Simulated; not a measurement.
Input and command of a plane-wave DFT calculation:

```yaml
crystal:
  lattice:
    - [4.120859032, 2.3791790713, 6.9349270333]
    - [-4.120859032, 2.3791790713, 6.9349270333]
    - [0.0, -4.7583581427, 6.9349270333]
  atoms:
    - { symbol: K, position: [0.1775, 0.3225, 0.75] }
    - { symbol: K, position: [0.75, 0.1775, 0.3225] }
    - { symbol: K, position: [0.3225, 0.75, 0.1775] }
    - { symbol: K, position: [0.8225, 0.6775, 0.25] }
    - { symbol: K, position: [0.25, 0.8225, 0.6775] }
    - { symbol: K, position: [0.6775, 0.25, 0.8225] }
    - { symbol: Li, position: [0.5, 0.5, 0.5] }
    - { symbol: Li, position: [0.0, 0.0, 0.0] }
basis:
  ecutwfc: 420
kpoints:
  mp_grid: { grid: [3, 3, 3] }
hamiltonian:
  xc: pbe
scf:
  occupations: { method: gaussian, width: 0.1 }
  lower_state_search: "off"
output:
  forces: true
  stress: true
  eigenvalues: true
```

```bash
dft run input.yaml --threads 1 --pin off --max-ram 2560MiB --backend cpu --events-out ev --progress --plain --runs-dir out
```

Processor: Intel(R) Xeon(R) Platinum 8488C (Sapphire Rapids), 1 thread, on a host shared with other jobs.

How long does it run, and how much memory does it take?

About 5.1 s on 1 thread of Intel(R) Xeon(R) Platinum 8488C (Sapphire Rapids) (shared host), peak memory 0.61 GiB. It solves 38 bands at 6 k points (the mesh reduced by the symmetry that the task leaves, which can be less than the crystal's) with about 7961 plane waves, in 8 SCF iterations.
